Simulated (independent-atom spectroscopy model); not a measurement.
Simulated: angle-resolved photoelectron peak ratio of a uniform film on a substrate, with effective attenuation lengths from TPP-2M inelastic mean free paths (nominal band gaps) corrected for elastic scattering by the single-scattering albedo, Dirac-Hartree-Slater cross sections, magic-angle geometry in the dipole approximation. Angles are from the surface normal. Film GaN (6.11 g/cm³) on InP (4.81 g/cm³), photon energy 1486.7 eV, peaks Ga 2p3/2 (film) and In 3d5/2 (substrate).

Attenuation lengths: 0.710 nm for the film peak in the film, 1.62 nm for the substrate peak in the film and 1.98 nm in the substrate.

Problem. The model is R = R∞·[1 − exp(−d/(L_f cos θ))]/exp(−d/(L_s cos θ)), with L_f and L_s the lengths of the film and substrate peaks in the film, and R∞ = 1.290 the ratio of the two bulk signals. How thick is the film?

| emission angle (°) | film/substrate ratio |
| --- | --- |
| 0 | 1.52 |
| 10 | 1.55 |
| 20 | 1.62 |
| 30 | 1.77 |
| 40 | 2.02 |
| 45 | 2.21 |
| 50 | 2.46 |
| 55 | 2.82 |

Solution. d = 0.85 nm. At normal emission 1 − exp(−d/L_f) = 0.698 and exp(−d/L_s) = 0.592, which gives R ≈ 1.52.
